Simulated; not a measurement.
Molecular dynamics on a 1×1×1 supercell (4 atoms) of AlInSb₂ (ordering on zincblende), relaxed with r2SCAN. Forces come from PBEsol: Langevin thermostat and barostat (NPT), 100 K, steps of 2 fs. Computed, non-magnetic; the trajectory is short and the cell small, so nothing here is a converged average. The structure comes from a prototype and may be hypothetical.

```yaml
crystal:
  lattice:
    - [2.2499140704, 1.2989884942, 7.348397974]
    - [-2.2499140704, 1.2989884942, 7.348397974]
    - [0.0, -2.5979769884, 7.348397974]
  atoms:
    - { symbol: Al, position: [1.0003617376, 0.0003617376, 0.0003617376] }
    - { symbol: In, position: [0.499399309, 0.499399309, 0.499399309] }
    - { symbol: Sb, position: [0.3708231617, 0.3708231617, 0.3708231617] }
    - { symbol: Sb, position: [0.8794157919, 0.8794157919, 0.8794157919] }
kpoints:
  mp_grid: { grid: [4, 4, 4] }
hamiltonian:
  xc: pbesol
scf:
  occupations: { method: fermi_dirac, width: 0.02 }
md:
  ensemble: npt_langevin
  temperature: 100
  timestep: 2.0
  n_steps: 20
  initial_velocities: maxwell_boltzmann
  seed: 8069
```

Command: `dft run input.yaml --threads 4 --pin off --max-ram 3686MiB --backend cpu --events-out ev --progress --plain --runs-dir out`.

Q: It ran on 4 threads of Arm Neoverse V1 (shared host), load about 0.5 per core. About how long did it take, and what peak of host memory did it reach?

A: About 53 s, with a peak of 0.54 GiB.

```tsv
step	t (fs)	T (K)	free energy F from step 0 (meV/atom)	kinetic energy (meV/atom)	pressure (GPa)	volume (Å³/atom)	largest force (eV/Å)
0	0	75	0.0	9.7	-0.54	32.21	0.02
1	2	67	0.0	8.7	-0.54	32.21	0.04
2	4	81	0.2	10.4	-0.51	32.20	0.09
3	6	78	0.5	10.1	-0.48	32.17	0.15
4	8	79	0.9	10.2	-0.45	32.15	0.21
5	10	69	1.3	8.9	-0.40	32.11	0.26
6	12	65	1.9	8.5	-0.33	32.07	0.32
7	14	63	2.5	8.1	-0.25	32.02	0.37
8	16	55	3.3	7.1	-0.17	31.96	0.43
9	18	48	4.1	6.1	-0.10	31.91	0.48
10	20	31	4.9	4.0	-0.03	31.86	0.53
11	22	40	5.7	5.2	0.03	31.82	0.57
12	24	33	6.4	4.2	0.07	31.80	0.60
13	26	32	6.8	4.2	0.10	31.78	0.62
14	28	32	7.0	4.2	0.13	31.75	0.63
15	30	34	7.2	4.3	0.15	31.73	0.64
16	32	40	7.2	5.2	0.16	31.73	0.64
17	34	39	7.1	5.0	0.14	31.73	0.63
18	36	43	6.8	5.5	0.11	31.75	0.60
19	38	44	6.5	5.6	0.07	31.77	0.58
20	40	49	6.1	6.4	0.02	31.80	0.55
```

The temperature starts at 75 K, is lowest at step 10 (31 K, 20 fs) and ends at 49 K. The thermostat hasn't had time to restore it. The atoms start on their lattice sites with kinetic energy alone, so much of it first passes into potential energy. The first value is 3/4 of the setting, since velocities are drawn without the motion of the centre of mass and T is counted over all atoms.

Positions (Å) and forces (eV/Å) at step 20:
```
cell (Å): 2.240 1.293 7.317; -2.240 1.293 7.317; 0.000 -2.587 7.317
Al   2.210   1.344   7.380     0.008  -0.373  -0.407
In  -0.008   0.027  10.953     0.182  -0.257   0.102
Sb  -0.032   0.005   8.132     0.017   0.353   0.154
Sb   0.020  -0.008  19.312    -0.207   0.277   0.151
```
